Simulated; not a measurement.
The relaxed structure here is a generated cell of Si2W: the first start was made by placing the elements on the sites of a structure type, and the end was not matched to a known phase here, so it may be hypothetical. Known forms of Si2W include space group No. 139.

One stationary structure of Si2W. Space group Fm-3m (No. 225), AFLOW prototype AB2_cF12_225_a_c (C1, as in CaF2). The numbers are results of r2SCAN (plane waves to 500 eV, PAW, scalar-relativistic), not measurements.

```cif
data_Si8W4
_chemical_formula_sum 'W4 Si8'
_space_group_name_H-M_alt 'Fm-3m'
_space_group_IT_number 225
_space_group_name_Hall '-F 4 2 3'
_cell_length_a 5.85606
_cell_length_b 5.85606
_cell_length_c 5.85606
_cell_angle_alpha 90.000
_cell_angle_beta 90.000
_cell_angle_gamma 90.000
loop_
_atom_site_label
_atom_site_type_symbol
_atom_site_symmetry_multiplicity
_atom_site_Wyckoff_symbol
_atom_site_fract_x
_atom_site_fract_y
_atom_site_fract_z
_atom_site_occupancy
W1 W 4 a 0.00000 0.00000 0.00000 1
Si1 Si 8 c 0.25000 0.25000 0.25000 1
```
(The calculation used a cell of 3 atoms; values per cell refer to that cell.)

| Item | Value |
|---|---|
| Volume per atom | 16.74 Å³ |
| Density | 7.94 g/cm³ |
| Band gap | zero (metallic) |
| Density of states at the Fermi level | about 0.63 states/eV/atom (0.05 eV Fermi–Dirac broadening, 14×14×14 k-mesh) |
| Shortest distances | Si–W 2.54 Å; Si–Si 2.93 Å |
| k-mesh | 14×14×14 |

Band energies at high-symmetry points (eV from the Fermi level; labels of this space group; no spin-orbit coupling), from −5 eV up to 0.9 eV:

| point | energies |
|---|---|
| Γ | -4.89 -4.89 -4.89 -2.16 -0.98 -0.98 |
| X | -3.26 -3.26 -1.28 -1.22 -1.22 0.59 |
| U | -4.19 -3.20 -1.94 -0.79 0.25 |
| K | -4.19 -3.20 -1.94 -0.79 0.25 |
| L | -4.11 -4.11 -2.10 -0.44 -0.44 -0.22 -0.22 |
| W | -2.06 -2.06 -1.20 0.04 |

The run was not spin-polarised, so magnetic states were not tried.

The run could not lose the symmetry of its start: the end is stationary, and may be a saddle point rather than a minimum.

All atoms sit on sites fixed by symmetry, so only the cell could relax.
